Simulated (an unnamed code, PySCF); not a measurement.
**Question.** A design asks for mean static polarisability 42 to 61 bohr³ (PBE/def2-TZVPD, PySCF); atomisation energy 590 to 790 kcal/mol (CCSD(T)/CBS(cc-pV(T+d)Z,cc-pV(Q+d)Z) + [CCSDT(Q) - CCSD(T)]/cc-pV(D+d)Z + core + X2C, the unnamed code). Name two substances that qualify.

**Answer.** Two substances that fit; others may too:

| substance | mean static polarisability | atomisation energy | conditions |
|---|---|---|---|
| C2H5S (SMILES CC[S], multiplicity 2) | 50.0 bohr³ | 679.1 kcal/mol | gas phase; polarisability at the PBE0-D3(BJ)/def2-TZVP geometry; atomisation energy at the B3LYP-D3(BJ)/def2-TZVP geometry, electronic, to ground-state atoms. No spin-orbit coupling |
| C2H6S (SMILES CSC) | 51.0 bohr³ | 770.1 kcal/mol | gas phase; polarisability at the PBE0-D3(BJ)/def2-TZVP geometry; atomisation energy electronic, to ground-state atoms. No spin-orbit coupling |

Stability and synthesis are not judged here.
